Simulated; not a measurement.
Consider the following.

SrRuO$_{3}$:
```cif
data_O3RuSr
_chemical_formula_sum 'Sr1 Ru1 O3'
_space_group_name_H-M_alt 'P 1'
_space_group_IT_number 1
_cell_length_a 3.91051
_cell_length_b 3.91051
_cell_length_c 3.91051
_cell_angle_alpha 90.000
_cell_angle_beta 90.000
_cell_angle_gamma 90.000
loop_
_space_group_symop_operation_xyz
  'x, y, z'
loop_
_atom_site_label
_atom_site_type_symbol
_atom_site_fract_x
_atom_site_fract_y
_atom_site_fract_z
_atom_site_occupancy
Sr1 Sr 0.50000 0.50000 0.50000 1
Ru1 Ru 0.00000 0.00000 0.00000 1
O1 O 0.50000 0.00000 0.00000 1
O2 O 0.00000 0.50000 0.00000 1
O3 O 0.00000 0.00000 0.50000 1
```
The run started spin-polarised and ended ferromagnetic.

This is the PBEsol-relaxed structure.

**Question.** All from the unnamed program at the PBEsol level (PAW), unless another level is named. Estimate the Poisson's ratio.

**Answer.** 0.32.

**Question.** And the elastic constants (relaxed ions, GPa)?

**Answer.** C11 = 290, C12 = 125, C44 = 69.2.

Space group Pm-3m (cubic perovskite). The workflow started from a Materials Project entry (that database holds measured and hypothetical structures alike); the Crystallography Open Database copy checked does not list it. COD files the formula under space group No. 62, so this cell is another polymorph or a model. Whether it is the stable phase at ambient conditions was not checked. The cell was relaxed with PBEsol under the symmetry of its start; whether a distortion lowers the energy is not shown. The final state is ferromagnetic, chosen from 4 collinear starts compared on coarse meshes (ties went to the first, and starts can fall back to one state), not a proven ground state. No Hubbard U is applied. As this level gives no gap, shear constants depend on the k-mesh and smearing (Fermi–Dirac, 0.1 eV here). On the denser mesh and wider smearing of the elastic run this cell carries a stress of 0.4 GPa.

Potentials: the later of the program's two PAW sets.
